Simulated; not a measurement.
The relaxed structure here is a generated cell of TiC: the first start was made by placing the elements on the sites of a structure type, and the end was not matched to a known phase here, so it may be hypothetical. Known forms of TiC include space group No. 225.

The end point of a relaxation of TiC. Space group P4/nmm (No. 129). These are PBEsol (plane waves to 420 eV, PAW, scalar-relativistic) values and carry that method's errors.

```cif
data_C2Ti2
_chemical_formula_sum 'C2 Ti2'
_space_group_name_H-M_alt 'P4/nmm :1'
_space_group_IT_number 129
_space_group_name_Hall 'P 4ab 2ab -1ab'
_cell_length_a 3.97777
_cell_length_b 3.97777
_cell_length_c 2.58669
_cell_angle_alpha 90.000
_cell_angle_beta 90.000
_cell_angle_gamma 90.000
loop_
_space_group_symop_operation_xyz
  'x, y, z'
  '-y+1/2, x+1/2, z'
  '-x, -y, z'
  'y+1/2, -x+1/2, z'
  'x+1/2, -y+1/2, -z'
  '-y, -x, -z'
  '-x+1/2, y+1/2, -z'
  'y, x, -z'
  '-x+1/2, -y+1/2, -z'
  'y, -x, -z'
  'x+1/2, y+1/2, -z'
  '-y, x, -z'
  '-x, y, z'
  'y+1/2, x+1/2, z'
  'x, -y, z'
  '-y+1/2, -x+1/2, z'
loop_
_atom_site_label
_atom_site_type_symbol
_atom_site_symmetry_multiplicity
_atom_site_Wyckoff_symbol
_atom_site_fract_x
_atom_site_fract_y
_atom_site_fract_z
_atom_site_occupancy
C1 C 2 c 0.00000 0.50000 0.29750 1
Ti1 Ti 2 a 0.00000 0.00000 0.00000 1
```

```yaml
volume_per_atom: 10.23 Å³
band_gap: no gap (metallic)
Density of states at the Fermi level: about 0.28 states/eV/atom (0.05 eV Fermi–Dirac broadening, 12×12×18 k-mesh)
shortest_distances: C–Ti 2.13 Å; C–C 2.59 Å; Ti–Ti 2.59 Å
k-mesh: 12×12×18
```

Band energies at high-symmetry points (eV from the Fermi level; labels of this space group; no spin-orbit coupling), from −5 eV up to 2.0 eV:

| point | energies |
|---|---|
| Γ | -2.95 -2.95 -2.40 -1.46 -0.73 -0.12 -0.12 |
| X | -3.68 -3.68 -2.75 -2.75 -0.91 -0.91 |
| M | -2.17 -2.17 -0.91 -0.91 1.64 1.64 |
| Z | -4.38 -4.38 -3.76 -1.18 -1.18 -0.32 |
| R | -4.91 -4.91 -3.06 -3.06 -1.17 -1.17 1.05 1.05 |
| A | -3.81 -3.81 -2.42 -2.42 -2.32 -2.32 1.48 1.48 |

No spin polarisation in the result.

The run could not lose the symmetry of its start: the end is stationary, and may be a saddle point rather than a minimum.

It was reached from a disturbed copy of a P4/mmm (No. 123) cell, against which it lies -0.15 eV/atom.
